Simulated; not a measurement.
Computed properties of HfO2

HfO2:
```xyz
6
Lattice="3.6043 0.0000 0.0000 0.0000 3.6043 0.0000 0.0000 0.0000 5.2646" Properties=species:S:1:pos:R:3 pbc="T T T"
Hf     0.0000     0.0000     0.0000
Hf     1.8022     1.8022     2.6323
O      0.0000     1.8022     1.0175
O      0.0000     1.8022     3.6497
O      1.8022     0.0000     1.6148
O      1.8022     0.0000     4.2471
```

Space group P4_2/nmc (No. 137); conventional cell a = 3.604 Å, b = 3.604 Å, c = 5.265 Å, α = 90.00°, β = 90.00°, γ = 90.00°.

Method: PBE (plane waves, PAW). Geometry: relaxed at this level of theory. Other levels are named where they apply.

**Cell and energy**

```json
{
  "volume_per_atom": "11.40 Å³",
  "density": "10.22 g/cm³",
  "Formation energy from the elements (no fitted shifts)": "-3.39 eV/atom"
}
```

**Electronic structure**

```json
{
 "band_gap": "4.67 eV (indirect)",
 "valence_band_maximum": "at Z",
 "conduction_band_minimum": "at Γ",
 "smallest_direct_gap_on_the_standard_path": "4.73 eV",
 "electron_effective_mass": "0.88, 0.88, 1.0 mₑ (principal values)",
 "Electron effective mass with spin–orbit coupling": "0.91, 0.91, 1.0 mₑ (principal values)",
 "HSE06 gap on the PBE cell": "6.31 eV",
 "Gap with spin–orbit coupling": "4.67 eV"
}
```

**Mechanics**

```json
{
 "Bulk modulus (Birch–Murnaghan fit)": "165 GPa",
 "Pressure derivative B′": "6.3",
 "Elastic constants (relaxed ions, GPa)": "C11 = 353, C12 = 226, C13 = 59.9, C33 = 265, C44 = 1.8, C66 = 164",
 "mechanical_stability": "marginal (the smallest eigenvalue of C is near zero)"
}
```

**Dielectric response**

```json
{
  "Electronic dielectric constant ε∞ (DFPT)": "5.25 (xx = yy), 4.69 (zz)",
  "Static dielectric constant ε0 (ions relaxed, cell fixed)": "982 (xx = yy), 17.5 (zz)",
  "Born charges (a third of the trace)": "Hf +5.28, O -2.64 e"
}
```

**Phonons**

```json
{
  "Highest zone-centre frequency (without LO–TO term)": "80.3 meV",
  "zone_centre_stability": "no imaginary mode at Γ",
  "dynamical_stability_on_the_path": "unstable, down to 21i cm⁻¹"
}
```

**Charges**

```json
{
 "bader_charges": "Hf +2.66, O -1.33 e"
}
```

This is a known high-temperature phase of the composition, computed here at zero pressure and temperature. The PBE relaxation kept the symmetry of its start. No spin polarisation was allowed. The references are the lowest solids computed at this level, not always the standard phases (solids in place of the gases). Spin–orbit coupling is left out wherever it is not named.

Potentials: the later of the program's two PAW sets.
